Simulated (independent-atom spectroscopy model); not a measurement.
Neutron scattering length density of Pr₂MgMo₄O₁₂

Material: Pr₂MgMo₄O₁₂, density 5.808 g/cm³ (from a DFT-relaxed cell). Computed from tabulated neutron scattering lengths and cross sections; absorption goes as the wavelength, and magnetic scattering is left out.

Wavelength 2.36 Å.

| Quantity | Value |
| --- | --- |
| Scattering length density | 4.40 × 10⁻⁶ Å⁻² |
| Critical q | 0.0149 Å⁻¹ |
| Absorption coefficient | 0.172 cm⁻¹ |
| Incoherent coefficient | 0.00107 cm⁻¹ |
| N × coherent cross section (no crystal structure) | 0.327 cm⁻¹ |
| 1/e length, absorption and incoherent | 57.9 mm |
| X-ray scattering length density at Cu Kα (rₑNΣf₁, Henke) | 43.6 × 10⁻⁶ Å⁻² |
